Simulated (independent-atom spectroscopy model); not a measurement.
Calculated thin-foil intensities (RBEB ionisation, xraylib yields and rates) for an ideal detector. Only a fixed set of main lines is modelled (Kα, Kβ; from Sc Lℓ, Lη, Lα, Lβ1-4,6,15, Lγ1-3; from Gd Mα and Mβ, which are rough), and Siegbahn partners within 80 eV are merged at their weighted mean. Lines under 0.5 % are left out. Conditions: 120 keV beam, spectrum up to 20 keV.

Question: Every element of the compound shows at least one peak. Which elements are present, and in what ratio?

```tsv
energy (keV)	relative intensity
0.743	7.4
0.760	1.9
0.851	100.0
0.868	27.5
0.940	5.3
1.686	1.1
1.740	23.2
1.836	0.64
1.922	27.8
1.996	11.9
2.068	1.8
7.472	97.6
8.265	13.2
14.933	13.3
16.734	2.1
```

In this model the signal per atom, relative to the largest, is 0.898 for the peak at 0.851, 1.00 for the peak at 1.922, 0.835 for the peak at 1.740.

Answer: YSiNi₄. Assignments: 0.743 Ni Lℓ, 0.760 Ni Lη, 0.851 Ni Lα1,2, 0.868 Ni Lβ1, 0.940 Ni Lβ3,4, 1.686 Y Lℓ, 1.740 Si Kα1,2, 1.836 Si Kβ1,3, 1.922 Y Lα1,2, 1.996 Y Lβ1, 2.068 Y Lβ3,4, 7.472 Ni Kα1,2, 8.265 Ni Kβ1,3, 14.933 Y Kα1,2, 16.734 Y Kβ1,3. Intensity over signal per atom gives Ni 100.0/0.898 ≈ 110, Y 27.8/1.00 ≈ 28, Si 23.2/0.835 ≈ 28, in the ratio 4 : 1 : 1.
